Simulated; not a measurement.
FeSbO₄:
```xyz
6
Lattice="3.2359 -3.3837 0.0000 3.2359 3.3837 0.0000 0.0000 0.0000 3.0559" Properties=species:S:1:pos:R:3 pbc="T T T"
Fe     3.2359     0.0000     1.5279
Sb     0.0000     0.0000     0.0000
O      1.9915     0.0000     0.0000
O      4.4803     0.0000     0.0000
O      3.2359     2.0746     1.5279
O      3.2359    -2.0746     1.5279
```
The run started spin-polarised and ended ferromagnetic.

Relaxed with PBEsol.

Map the spin density (μB/Å³) on the plane through (0.500, 0.500, 0.500) spanned by u = [0, 0, 1] and v = [1, 1, 0] in lattice vectors, from DFT-PBEsol with PAW potentials.

x is the fraction of u, y of v (the angle between them is 90°; rows are the nearest grid lines); atoms in the plane: Fe at (0.00, 0.00), Sb at (0.50, 0.50), O at (0.50, 0.81), O at (0.50, 0.19).
```
|@#-.         .-#@|
|#+:           :+#|
|                 |
|                 |
|                 |
|                 |
|                 |
|                 |
|                 |
|                 |
|                 |
|                 |
|                 |
|                 |
|                 |
|                 |
|                 |
|                 |
|                 |
|                 |
|                 |
|                 |
|#+:           :+#|
|@#-.         .-#@|
```
Scale: ten equal steps from -0.006 (start of ' ') to 10.1 (end of '@'), in the order ' .:-=+*#%@'; x runs from 0.000 to 1.00, y from 0.000 (bottom) to 1.00 (top).

The density is the valence pseudo-density with augmentation charge, so density and ELF within about 1 Å of a nucleus are not all-electron values.

Space group Cmmm. The workflow started from a Materials Project entry (that database holds measured and hypothetical structures alike); the Crystallography Open Database copy checked does not list it. Its standing as an ambient phase is unchecked. The cell was relaxed with PBEsol under the symmetry of its start; its stability against distortions is not shown here. The final state is ferromagnetic, the only order run, not a proven ground state. The cell computed holds one magnetic atom, so no antiferromagnetic order was within reach. No Hubbard U is applied. Scalar-relativistic: spin–orbit coupling is off unless named, which matters more the heavier the elements.

Potentials: the later of the program's two PAW sets.
